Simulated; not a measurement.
Candidates compared on computed values. In a very short channel light carriers are fast but leak by tunnelling from source to drain; heavy ones do the reverse.

monolayer MoS2 (P-6m2) serves as the reference. Channel length 10 nm, a square barrier of 0.3 eV, transport along x; k_BT = 0.02585 eV.

Levels of theory: gap, electron mass along x, electron mass along y, hole mass along x: r²SCAN, full bands of the free sheet, 300 K. The masses are transport masses, averaged over all occupied valleys, and not the curvature of one valley. Band-transport values of all rows: cell and atoms relaxed with r2SCAN.

Runs started from generated or typed cells of the structure named: monolayer Sb (P-3m1); monolayer SnSe (P4/nmm); monolayer WS2 (P-6m2); monolayer WSe2 (P-6m2); monolayer MoS2 (P-6m2). Spin–orbit coupling is left out unless named; no shift is given for monolayer Sb (P-3m1), monolayer SnSe (P4/nmm), monolayer WS2 (P-6m2), monolayer WSe2 (P-6m2), monolayer MoS2 (P-6m2).

```csv
crystal,E_g (eV),electron mass along x (mₑ),electron mass along y (mₑ),hole mass along x (mₑ)
monolayer Sb (P-3m1),1.58,0.23,0.23,0.26
monolayer SnSe (P4/nmm),1.19,1.5,1.5,0.52
monolayer WS2 (P-6m2),1.90,0.31,0.31,1.4
monolayer WSe2 (P-6m2),1.64,0.35,0.35,0.47
"monolayer MoS2 (P-6m2), reference",1.68,0.46,0.46,2.0
```

Model: v = √(2k_BT/πm) = 0.538×10⁷ cm/s/√m; attenuation = 0.8686 × 5.123 nm⁻¹ × √(mφ) × L; anisotropy = m_y/m_x (over 1 adds states across the channel). For averaged masses, symmetry makes it 1 in every trigonal, hexagonal or square sheet, even where single valleys are anisotropic, as in Sb.

**Question.** Work out injection velocity and tunnelling attenuation for monolayer SnSe (P4/nmm).

**Answer.** 
1. v = 0.538/√1.5 = 0.44 × 10⁷ cm/s
2. tunnelling attenuation: 0.8686 × 5.123 × √(1.5 × 0.3) × 10 = 29.9 decades

**Question.** Rank all rows by injection velocity, highest first.

**Answer.** The same steps for every row:

```tsv
crystal	injection velocity (10⁷ cm/s)	tunnelling attenuation (decades)	mass anisotropy
monolayer Sb (P-3m1)	1.12	11.7	1.00
monolayer SnSe (P4/nmm)	0.44	29.9	1.00
monolayer WS2 (P-6m2)	0.97	13.6	1.00
monolayer WSe2 (P-6m2)	0.91	14.4	1.00
monolayer MoS2 (P-6m2), reference	0.79	16.5	1.00
```

In order of injection velocity, highest first: monolayer Sb (P-3m1) (1.12 ± 0.067), monolayer WS2 (P-6m2) (0.97 ± 0.058) ≈ monolayer WSe2 (P-6m2) (0.91 ± 0.055), monolayer MoS2 (P-6m2) (0.79 ± 0.048), monolayer SnSe (P4/nmm) (0.44 ± 0.026). The ± follows from allowances picked for this note (electron mass along x 12 %), carried to first order and added in quadrature; ≈ joins neighbours closer than their two ± added in quadrature. On this figure 3 of 4 candidates do clearly better than the reference.

Gaps of free sheets are far larger in many-body theory, and substrates screen them again. The hole masses of WS2 and MoS2 are too high: without spin–orbit coupling, which raises the valence edge at K, heavy states near Γ weigh too much in the average. Contacts, which limit most such devices, are not treated. The model takes one parabolic band. In SnSe the density of states peaks at the conduction-band edge, so the band is far from parabolic there, and its velocity and attenuation are only formal figures. Rows are free-standing perfect sheets; whether each has been made was not checked. The SnSe sheet is a hypothetical litharge-type form, not the puckered layer of the known crystal. The rows are a sample and no shortlist: familiar crystals first, some related and some not, whatever their agreement with measurement; tables with many equal figures were not kept. Limits of the draw: gap over 0.4 eV, mass under 3 mₑ. As a rule kept out of such tables: 4f compounds, open-shell compounds run without a Hubbard term, cells found unstable in the tests at hand, cells close to a higher symmetry, and runs set to a pressure or over 12 % in volume from the crystal's fullest run.
